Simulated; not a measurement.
Consider the following.

Y5Co4Ge10:
```cif
data_Co8Ge20Y10
_chemical_formula_sum 'Y10 Co8 Ge20'
_space_group_name_H-M_alt 'P 1'
_space_group_IT_number 1
_cell_length_a 12.71082
_cell_length_b 12.71082
_cell_length_c 4.16821
_cell_angle_alpha 90.000
_cell_angle_beta 90.000
_cell_angle_gamma 90.000
loop_
_space_group_symop_operation_xyz
  'x, y, z'
loop_
_atom_site_label
_atom_site_type_symbol
_atom_site_fract_x
_atom_site_fract_y
_atom_site_fract_z
_atom_site_occupancy
Y1 Y 0.60991 0.10991 0.50000 1
Y2 Y 0.39009 0.89009 0.50000 1
Y3 Y 0.89009 0.60991 0.50000 1
Y4 Y 0.10991 0.39009 0.50000 1
Y5 Y 0.17778 0.67778 0.50000 1
Y6 Y 0.82222 0.32222 0.50000 1
Y7 Y 0.32222 0.17778 0.50000 1
Y8 Y 0.67778 0.82222 0.50000 1
Y9 Y 0.00000 0.00000 0.00000 1
Y10 Y 0.50000 0.50000 0.00000 1
Co1 Co 0.24372 0.02585 0.00000 1
Co2 Co 0.75628 0.97415 0.00000 1
Co3 Co 0.97415 0.24372 0.00000 1
Co4 Co 0.02585 0.75628 0.00000 1
Co5 Co 0.74372 0.47415 0.00000 1
Co6 Co 0.25628 0.52585 0.00000 1
Co7 Co 0.47415 0.25628 0.00000 1
Co8 Co 0.52585 0.74372 0.00000 1
Ge1 Ge 0.06983 0.56983 0.00000 1
Ge2 Ge 0.93017 0.43017 0.00000 1
Ge3 Ge 0.43017 0.06983 0.00000 1
Ge4 Ge 0.56983 0.93017 0.00000 1
Ge5 Ge 0.15377 0.19973 0.00000 1
Ge6 Ge 0.84623 0.80027 0.00000 1
Ge7 Ge 0.80027 0.15377 0.00000 1
Ge8 Ge 0.19973 0.84623 0.00000 1
Ge9 Ge 0.65377 0.30027 0.00000 1
Ge10 Ge 0.34623 0.69973 0.00000 1
Ge11 Ge 0.30027 0.34623 0.00000 1
Ge12 Ge 0.69973 0.65377 0.00000 1
Ge13 Ge 0.16686 0.00316 0.50000 1
Ge14 Ge 0.83314 0.99684 0.50000 1
Ge15 Ge 0.99684 0.16686 0.50000 1
Ge16 Ge 0.00316 0.83314 0.50000 1
Ge17 Ge 0.66686 0.49684 0.50000 1
Ge18 Ge 0.33314 0.50316 0.50000 1
Ge19 Ge 0.49684 0.33314 0.50000 1
Ge20 Ge 0.50316 0.66686 0.50000 1
```

This is the r²SCAN-relaxed structure.

Problem. All from r²SCAN in a plane-wave PAW code, unless another level is named. Predict the electronic character.

Solution. metallic (no gap).

Problem. Predict the formation energy from the elements (no fitted shifts).

Solution. -0.64 eV/atom.

Problem. Next, the density of states at the Fermi level?

Solution. 0.46 states/eV per atom (mean over ±0.08 eV).

Space group P4/mbm. The workflow started from a Materials Project entry (that database holds measured and hypothetical structures alike); the Crystallography Open Database copy checked does not list it. Its standing as an ambient phase is unchecked. Symmetry was held in the r²SCAN relaxation; its stability against distortions is not shown here. No spin polarisation was allowed. The references are the lowest solids computed at this level, not always the standard phases. Spin–orbit coupling is left out wherever it is not named.

Potentials: the later of the program's two PAW sets.
